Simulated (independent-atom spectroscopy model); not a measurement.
Computed as the mass-weighted sum of elemental attenuation coefficients from the Elam tables. Densities come from database cells, mostly DFT-relaxed, and some compounds are hypothetical. Photon energy 140.5 keV.

Problem. Order these materials by narrow-beam half-value layer (mm), smallest first.
A. ThMn₂ (10.846 g/cm³)
B. Pa₃Sb (13.946 g/cm³)
C. ThAl₈Cr₄ (5.33 g/cm³)
D. Ce₂ThS₃ (7.021 g/cm³)
E. K₂ThMo₃O₁₂ (4.439 g/cm³)

Solution. B (0.185), A (0.314), D (0.617), C (1.15), E (1.45).
